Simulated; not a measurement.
The relaxed structure here is a generated cell of Rh: the first start was made by placing the elements on the sites of a structure type, and the end was not matched to a known phase here, so it may be hypothetical. Known forms of Rh include space group No. 225.

A relaxed structure of Rh. Space group I4/mmm (No. 139). Level of theory: PBE (plane waves to 420 eV, PAW, scalar-relativistic).

```xyz
2
Lattice="-1.3451 1.3451 4.2733 1.3451 -1.3451 4.2733 1.3451 1.3451 -4.2733" Properties=species:S:1:pos:R:3 pbc="T T T"
Rh     0.0000     0.0000     7.3294
Rh     0.0000     0.0000     1.2171
```

| Property | Value |
|---|---|
| Volume per atom | 15.46 Å³ |
| Band gap | no gap (metallic) |
| Density of states at the Fermi level | about 1.6 states/eV/atom (0.05 eV Fermi–Dirac broadening, 24×24×24 k-mesh) |
| Shortest distances | Rh–Rh 2.43 Å |
| k-mesh | 24×24×24 |

No spin polarisation in the result.

The run could not lose the symmetry of its start: the end is stationary, and may be a saddle point rather than a minimum.
